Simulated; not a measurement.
# Is this MgSnO2 stable against decomposition?

These are results of an electronic-structure code, DFT PBE, scalar-relativistic, plane waves, PAW, not measurements. All cells share a 420 eV cutoff and Γ-centred k meshes spaced at most about 0.3 Å⁻¹ (2π included). No spin polarisation.

Energies over the elements count from the elements' standard structures at the same level (O₂ as a molecule), with no fitted energy shifts. The references include grey tin.

Temperature and zero-point effects are left out. No dispersion correction is applied, so the spacing and binding between layers, chains or molecules are poorly described (SnO P4/nmm).

The competitors are the elements and 15 reference phases of this chemical system (from databases or known types, among them Mg15Sn, Mg2Sn, Mg2SnO4, Mg3Sn, Mg9Sn5, MgO, MgO2, MgSn), relaxed at the same level; other known phases may be missing.

The candidate was reached from: a relaxed cell, shaken at random and relaxed again.

```
CELL_PARAMETERS angstrom
5.04102 0.00000 0.00000
1.97260 5.13722 0.00000
0.87703 0.21465 5.75369
ATOMIC_POSITIONS crystal
Mg 0.75807 0.27777 0.98582
Mg 0.57725 0.46169 0.53391
Sn 0.27704 0.02382 0.43305
Sn 0.08253 0.61926 0.09366
O 0.93041 0.23230 0.64550
O 0.04578 0.99997 0.16271
O 0.42063 0.53515 0.84963
O 0.40829 0.35004 0.29571
```

Question: Into what would it decompose?

Answer: Its formation energy is -1.714 eV/atom. The lowest competing mixture at this composition is this:

```csv
phase,space group,source,share of atoms,ΔE_f (eV/atom)
MgO,Fm-3m (No. 225),Materials Project,0.5000,-2.685
SnO,P4/nmm (No. 129),COD,0.5000,-1.261
```

The mixture lies at -1.973 eV/atom, and the candidate lies 0.26 eV/atom above it. The candidate matches no cell in the subsets of the Crystallography Open Database and the Materials Project at hand. The margin is far too high for a likely synthesis.
